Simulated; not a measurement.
**Ba2ZnN2 (space group I4/mmm), energy against volume**

Ba₂ZnN₂ (space group I4/mmm)

```
Ba2ZnN2
1.0
   -2.08711     2.08711     6.45391
    2.08711    -2.08711     6.45391
    2.08711     2.08711    -6.45391
Ba Zn N
2 1 2
Cartesian
  0.00000   0.00000   8.46240
  0.00000   0.00000   4.44541
  0.00000   0.00000   0.00000
  0.00000   0.00000  11.08948
  0.00000   0.00000   1.81834
```

The volume is varied about the relaxed value V₀ at fixed cell shape. The atoms relax within the cell's symmetry.

Level of theory: r2SCAN (plane waves to 500 eV, PAW, scalar-relativistic). k mesh 11×11×11 (Γ-centred), Fermi-Dirac smearing 0.05 eV. The energy includes the smearing's −TS. Compression counts positive. With the shape held, the modulus is that of even scaling; a crystal free to change shape is softer. Ba2ZnN2 was relaxed with its symmetry unable to fall. ΔE is measured from the relaxed starting cell.

```tsv
V (Å³/atom)	ΔE (eV/atom)	P (GPa)
20.242	0.0503	7.85
20.616	0.0339	6.24
20.991	0.0210	4.77
21.366	0.0115	3.42
21.741	0.0049	2.18
22.116	0.0012	1.04
22.491	0.0000	0.00
22.866	0.0011	-0.96
23.240	0.0044	-1.83
23.615	0.0097	-2.64
23.990	0.0167	-3.37
24.365	0.0254	-4.05
24.740	0.0356	-4.67
```

Key numbers:

Pressure at the smallest volume: 7.85 GPa
Energy cost of the largest compression: 50.3 meV/atom
Energy cost of the largest expansion: 35.6 meV/atom
Bulk modulus at fixed cell shape B₀ (third-order Birch-Murnaghan fit): 59.8 GPa
Pressure derivative B₀′ (fit): 4.2
Equilibrium volume of the fit: 22.49 Å³/atom
Pressure for 5 % compression (fit): 3.4 GPa

(A scan under strain: stresses follow from slopes of the energy per volume, elastic moduli from its curvatures.)
